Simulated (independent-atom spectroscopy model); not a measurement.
Model calculation of the refractive index n = 1 − δ + i β from Henke atomic scattering factors, independent atoms; the tables cover 30 eV to 30 keV.

The intended calculation: Zr, density 6.51 g/cm³, photon energy 6930.3 eV.

Question: This was typed. What does the program do?

```yaml
formula: Zr
density: 6.51   # g/cm3
photon_energy: 12   # eV
```

Answer: It refuses the input: photon energy outside the tables. The typed 12 eV is below 30 eV. The sound input gives δ = 2.468e-05 and β = 1.821e-06.
